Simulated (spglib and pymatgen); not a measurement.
LuN structure problem

```yaml
crystal:
  lattice:
    - [0.00000, 2.36198, 2.36198]
    - [2.36198, 0.00000, 2.36198]
    - [2.36198, 2.36198, 0.00000]
  atoms:
    - { symbol: Lu, position: [0.00000, 0.00000, 0.00000] }
    - { symbol: N, position: [0.50000, 0.50000, 0.50000] }
```

**Question.** Write the same structure as an XYZ file.

**Answer.** 
```xyz
2
Lattice="0.0000 2.3620 2.3620 2.3620 0.0000 2.3620 2.3620 2.3620 0.0000" Properties=species:S:1:pos:R:3 pbc="T T T"
Lu     0.0000     0.0000     0.0000
N      2.3620     2.3620     2.3620
```

The structure is the DFT-relaxed one (GGA, GGA+U or r2SCAN) of Materials Project entry mp-1102. By spglib and pymatgen, symprec 0.01 Å.
